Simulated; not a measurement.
Zr (hcp (Mg type)), relaxed and computed with several functionals (plane waves, PAW).

| functional | a (Å) | c (Å) | V (Å³/atom) | B₀ by P(V) fit (GPa) |
|---|---|---|---|---|
| LDA | 3.143 | 5.092 | 21.79 | 101 |
| r²SCAN | 3.246 | 5.152 | 23.51 | 95.2 |
| PBEsol | 3.184 | 5.119 | 22.47 | 97.6 |
| PBE | 3.232 | 5.171 | 23.39 | 93.1 |

All cells were relaxed under the symmetry of their starts (and spin orders); stability against distortions was not tested throughout. Rows with no word on spin ran without spin polarisation. Spin–orbit coupling is left out wherever it is not named.

Potentials: the earlier of the program's two PAW sets. The files were generated under PBE; for other functionals the program regenerates the frozen cores, and for LDA and PBEsol the local potential too.

The program is a plane-wave DFT code.
